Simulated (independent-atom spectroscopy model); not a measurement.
Electron backscattering and penetration of SrDy₂S₄

Material: SrDy₂S₄, density 5.236 g/cm³ (from a DFT-relaxed cell). Monte Carlo simulation with 6000 electron tracks, free-atom Dirac elastic cross sections and the Joy-Luo stopping power; no straggling, secondaries or channelling.

Input settings:

```yaml
task: "sem"
elements: ["Sr", "Dy", "S"]
counts: [1, 2, 4]
density: 5.236   # g/cm^3
beam_energy: [10, 20, 25]   # keV
tilt: 60   # deg
```

Beam tilt 60° from the normal.

```tsv
beam (keV)	backscatter coefficient	mean exit energy / beam energy	depth holding 99 % of tracks (nm)	median deposition depth (nm)	radius holding 90 % of exits (nm)
10	0.55	0.79	550	130	310
20	0.57	0.81	1600	420	940
25	0.56	0.81	2400	620	1300
```

Run: 1.1 s of CPU time on 1 thread of Intel(R) Xeon(R) Processor @ 2.60GHz (shared host), peak memory 0.87 GiB.
